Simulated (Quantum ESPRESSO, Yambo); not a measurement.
# Quasiparticle gap of SrO₂ at -1.5 % isotropic strain

```cif
data_O2Sr
_chemical_formula_sum 'O2 Sr1'
_space_group_name_H-M_alt 'P 1'
_space_group_IT_number 1
_cell_length_a 4.07327
_cell_length_b 4.07327
_cell_length_c 4.07327
_cell_angle_alpha 129.751
_cell_angle_beta 129.751
_cell_angle_gamma 73.806
loop_
_space_group_symop_operation_xyz
  'x, y, z'
loop_
_atom_site_label
_atom_site_type_symbol
_atom_site_fract_x
_atom_site_fract_y
_atom_site_fract_z
_atom_site_occupancy
O1 O 0.38697 0.38697 0.00000 1
O2 O 0.61303 0.61303 0.00000 1
Sr1 Sr 0.00000 0.00000 0.00000 1
```

The PBEsol cell relaxed from Materials Project entry mp-2697 was given an isotropic strain of -1.5 % on all lattice vectors, and the atoms were relaxed again.

Starting point: PBEsol (Quantum ESPRESSO, PseudoDojo norm-conserving, 84 Ry, without SOC). G0W0 in Yambo: 6×6×6 Γ-centred k mesh, 80 bands and a 8 Ry block in the screening, 80 bands in G with the Bruneval-Gonze terminator, plasmon pole fitted at 27.2 eV.

```json
{
  "PBEsol gap along the band path": "2.73 eV",
  "PBEsol gap between the mesh's edge points (Z → Z)": "2.73 eV",
  "G0W0 gap between the same points": "5.01 eV"
}
```

```csv
k point,band,E PBEsol (eV),E QP (eV),shift (eV),Z
Γ,VB,-1.37,-2.76,-1.39,0.80
Γ,CB,3.85,5.10,1.26,0.87
N,VB,-0.40,-1.65,-1.26,0.80
N,CB,3.22,4.99,1.77,0.82
Z,VB,0.00,-1.19,-1.19,0.80
Z,CB,2.73,3.82,1.09,0.87
```

Energies count from the PBEsol valence-band maximum.

Convergence of the G0W0 settings was not tested.
